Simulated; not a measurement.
WS$_{2}$ (CdI2 type, P-3m1), the unnamed program at the PBE level (PAW), all energies at zero smearing, with the estimated change up to a 700 eV cutoff added, with one set of potentials and settings (totals compare only within such a set). Cell of 3 atoms (1 W, 2 S): -12190.558 eV.

```json
[
 {"element": "W", "reference phase": "Im-3m, 1 atoms in the cell", "E (eV/atom)": "-10384.8193"},
 {"element": "S", "reference phase": "Fddd, 32 atoms in the cell", "E (eV/atom)": "-902.0599"}
]
```

Formation energy per atom, worked out: (-12190.558 − 1×(-10384.8193) − 2×(-902.0599))/3 = -0.540 eV/atom (-52 kJ per mol of atoms), at 0 K, without zero-point energy or fitted corrections.

A made-up cell: these elements were put on the sites of a structure type; the Crystallography Open Database copy checked does not list it. It is not the phase usual at ambient conditions (space group No. 194). Symmetry was held in the PBE relaxation; its stability against distortions is not shown here. The run is not spin-polarised. A crystal of weakly bound layers computed without a dispersion correction: the cell and the soft elastic constants depend strongly on that. The references are the lowest solids computed at this level, not always the standard phases. Scalar-relativistic: spin–orbit coupling is off unless named, which matters more the heavier the elements.

Potentials: the later of the program's two PAW sets.
